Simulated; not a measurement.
A run. Input:

Input:
```yaml
crystal:
  lattice:
    - [4.7618506805, 0.0, 0.0]
    - [0.0, 2.7479912326, 0.0]
    - [0.0, 0.0, 5.3102550808]
  atoms:
    - { symbol: Ag, position: [0.25, 0.0, 0.8541703819] }
    - { symbol: Ag, position: [0.75, 0.0, 0.1458296181] }
    - { symbol: Nb, position: [0.25, 0.5, 0.3516456835] }
    - { symbol: Nb, position: [0.75, 0.5, 0.6483543165] }
kpoints:
  mp_grid: { grid: [9, 15, 8] }
hamiltonian:
  xc: r2scan
  pseudopotentials: { paw: { folder: ./paw }, kind: paw }
scf:
  occupations: { method: gaussian, width: 0.1 }
relax:
  f_tol: 0.002
  max_steps: 60
  cell: { stress_tol: 0.015 }
output: { eigenvalues: true }
```

Output (shortened):

```
Pseudopotential: Ag, paw, valence charge 19
Pseudopotential: Nb, paw, valence charge 13
Functional definition: r2SCAN
Crystal: 4 atoms, lattice volume = 69.487 Å³
Basis set: ecut = 500 eV, 1713 PW (Γ), exchange–correlation on 144×96×160 points (64 copies of the dense FFT grid, shifted against one another)
Bands: 39, of which v1, the nominal top of the filled ones, is band 32 counted from 1 (31 counted from 0)
Symmetry: 8 space group operations
Space group: Pmma (ITA 51), of the structure as read, at distance tolerance 4.1e-5 Å
k-points: 200 of 1080
SCF 1 converged in 10 iterations: F = -24334.149321 eV  dr2 = 1.16e-8
relax step   1: F+E_penalty+E_count = -24334.14932059 eV  Δ(F+E_penalty+E_count) = +0.000e0 eV  max|allowed force component| = 5.302e-2 eV/Å  Δτ_max = 0.0000 Å  P = -0.001 GPa  Ω = 69.487 Å³  (10 SCF iters, dr2 threshold 1.00e-7 eV, accepted)
Crystal: 4 atoms, lattice volume = 69.356 Å³
Basis set: ecut = 500 eV, 1729 PW (Γ), exchange–correlation on 144×96×160 points (64 copies of the dense FFT grid, shifted against one another)
SCF 2 converged in 7 iterations: F = -24334.150243 eV  dr2 = 4.02e-8
relax step   2: F+E_penalty+E_count = -24334.15024281 eV  Δ(F+E_penalty+E_count) = -9.222e-4 eV  max|allowed force component| = 9.226e-2 eV/Å  Δτ_max = 0.0152 Å  P = +0.433 GPa  Ω = 69.356 Å³  energy of the carried Pulay correction = +8.386e-5 eV  (7 SCF …
Crystal: 4 atoms, lattice volume = 69.571 Å³
SCF 3 converged in 6 iterations: F = -24334.151243 eV  dr2 = 1.78e-7
relax step   3: F+E_penalty+E_count = -24334.15124269 eV  Δ(F+E_penalty+E_count) = -9.999e-4 eV  max|allowed force component| = 1.515e-2 eV/Å  Δτ_max = 0.0098 Å  P = -0.153 GPa  Ω = 69.571 Å³  energy of the carried Pulay correction = -5.334e-5 eV  (6 SCF …
Crystal: 4 atoms, lattice volume = 69.500 Å³
SCF 4 converged in 5 iterations: F = -24334.151372 eV  dr2 = 2.55e-8
relax step   4: F+E_penalty+E_count = -24334.15137173 eV  Δ(F+E_penalty+E_count) = -1.290e-4 eV  max|allowed force component| = 3.496e-3 eV/Å  Δτ_max = 0.0019 Å  P = +0.008 GPa  Ω = 69.500 Å³  energy of the carried Pulay correction = -7.776e-6 eV  (5 SCF …
Crystal: 4 atoms, lattice volume = 69.498 Å³
SCF 5 converged in 5 iterations: F = -24334.151375 eV  dr2 = 7.90e-10
relax step   5: F+E_penalty+E_count = -24334.15137535 eV  Δ(F+E_penalty+E_count) = -3.620e-6 eV  max|allowed force component| = 8.995e-4 eV/Å  Δτ_max = 0.0004 Å  P = +0.011 GPa  Ω = 69.498 Å³  energy of the carried Pulay correction = -6.998e-6 eV  (5 SCF …
Crystal: 4 atoms, lattice volume = 69.504 Å³
SCF 6 converged in 4 iterations: F = -24334.151372 eV  dr2 = 3.86e-10
relax step   6: F+E_penalty+E_count = -24334.15137237 eV  Δ(F+E_penalty+E_count) = +2.980e-6 eV  max|allowed force component| = 1.026e-4 eV/Å  Δτ_max = 0.0001 Å  P = +0.000 GPa  Ω = 69.504 Å³  energy of the carried Pulay correction = -1.027e-5 eV  (4 SCF …
Crystal: 4 atoms, lattice volume = 69.504 Å³
SCF 7 converged in 5 iterations: F = -24334.151381 eV  dr2 = 2.94e-12
relax step   7: F+E_penalty+E_count = -24334.15138126 eV  Δ(F+E_penalty+E_count) = -8.888e-6 eV  max|allowed force component| = 1.133e-4 eV/Å  Δτ_max = 0.0000 Å  P =  0.000 GPa  Ω = 69.504 Å³  stress off target by 1.64e-3 GPa  SCF on the basis re-selected at …
SCF converged after 5 iterations
Stability not checked: this state was not tested for a lower state beside it, because too few of the mixer's solves of this state at the end of the SCF gave a …
Free energy (F): -24334.151381 eV
Harris-Foulkes:  -24334.151381 eV  (|F-HF|=7.28e-12)
Internal energy: -24334.136509 eV  (E = F + TS)
E sigma→0 (E₀):  -24334.143945 eV
Entropy (-TS):   -0.014872 eV (-3.718 meV/atom)
Fermi energy:    17.968232 eV
--- Per-component energies (eV) ---
  E_band       = -663.226181
  E_kinetic    = 1677.476547
  E_local      = -5822.980098  (includes V_loc(G=0)·N_el)
  E_nonlocal   = 253.370134
  E_hartree    = 2665.782745
  E_xc         = -621.687856
  E_vxc        = -891.009131  (∫ρ·V_xc dr)
  E_paw        = -14149.120616  (= ΣΔE_a)
  E_vpaw       = -1272.776735  (= ΣTr[D̂ρ^β])
  E_aug_tail   = 0.000355  (compensation charges beyond the density's cutoff)
  E_vtau       = 61.127347  (kinetic-family band-sum trace: ∫τ·v_τ [+ j·A + Jᵃ·Aᵃ] dr)
  E_ewald      = -8335.574249
  E_core_change = -1.403472  (= ΣΔE_core)
  E_smearing   = -0.014872  (= −TS)
  E_closure    = 0.000000  (closes the sum)
  Σ components = -24334.151381   (vs F -24334.151381, Δ=0.00e0)
--- Forces (eV/Å), atoms counted from 1 ---
  atom   1  Ag     0.00000000     0.00000000     0.00011327
  atom   2  Ag     0.00000000     0.00000000    -0.00011327
  atom   3  Nb     0.00000000     0.00000000     0.00000379
  atom   4  Nb     0.00000000     0.00000000    -0.00000379
  max |Σ_I F_I| component: 0.00e0 eV/Å
--- Stress (GPa, compression-positive) ---
       -0.001536       0.000000       0.000000
        0.000000      -0.000638       0.000000
        0.000000       0.000000       0.001644
  P = ⅓ Tr σ = -0.0002 GPa (-0.002 kbar)
--- Band table (eV; the first three rows and the last of 200) ---
  k-point 0: bands = ["-77.1541", "-77.1459", "-39.7541", "-39.7283", "-39.7019", "-39.6766", "-39.6355", "-39.6266", "-38.7271", "-38.6012", "-14.3419", "-14.1956", "-13.9593", "-13.6436", "-13.3730", "-13.2828", "10.3090", "11.3695", "11.5036", "11.8104", …
  k-point 1: bands = ["-77.1541", "-77.1459", "-39.7540", "-39.7283", "-39.7028", "-39.6766", "-39.6355", "-39.6266", "-38.7261", "-38.6012", "-14.3417", "-14.1955", "-13.9614", "-13.6439", "-13.3731", "-13.2828", "10.4177", "11.3853", "11.5538", "11.8204", …
  k-point 2: bands = ["-77.1541", "-77.1459", "-39.7540", "-39.7283", "-39.7049", "-39.6766", "-39.6355", "-39.6266", "-38.7236", "-38.6013", "-14.3414", "-14.1950", "-13.9667", "-13.6444", "-13.3733", "-13.2829", "10.7202", "11.4374", "11.6537", "11.8701", …
  k-point 199: bands = ["-77.1394", "-77.1380", "-39.7787", "-39.7766", "-39.7315", "-39.7270", "-39.6751", "-39.6710", "-38.5109", "-38.4900", "-14.6102", "-14.5848", "-14.1509", "-14.1250", "-13.6485", "-13.5977", "11.3637", "11.4632", "11.9688", "12.1661", …
--- Relaxed structure (6 steps of the walk, 6 accepted, 1 SCFs on fresh bases) ---
  F+E_penalty+E_count = -24334.15138126 eV   max|allowed force component| = 1.133e-4 eV/Å   (the final SCF, on the basis selected at the relaxed cell)
  cell:  # Å, volume = 69.5036 Å³
    - [4.7436231807314995, 0.0, 0.0]
    - [0.0, 2.762730596951562, 0.0]
    - [0.0, 0.0, 5.303453844412908]
  atoms:
    - { symbol: Ag, position: [0.25, 0.0, 0.8544479111444447] }
    - { symbol: Ag, position: [0.75, 0.0, 0.14555208885555512] }
    - { symbol: Nb, position: [0.25, 0.5, 0.3526926583731699] }
    - { symbol: Nb, position: [0.75, 0.5, 0.6473073416268301] }
```

Cost: around 10 core-minutes (rough) on shared cores.

The start of the workflow was typed in or built on a structure type; neither database checked (COD, Materials Project) lists it. Whether it is the stable phase at ambient conditions was not checked. The r²SCAN relaxation kept the symmetry of its start; whether a distortion lowers the energy is not shown. The run is not spin-polarised. Its formation energy is positive at this level, so the cell may be metastable or incomplete. Scalar-relativistic: spin–orbit coupling is off unless named, which matters more the heavier the elements.

Potentials: the earlier of the program's two PAW sets. The files were generated under PBE; for other functionals the program regenerates the frozen cores, and for LDA and PBEsol the local potential too.

The program is a plane-wave DFT code.
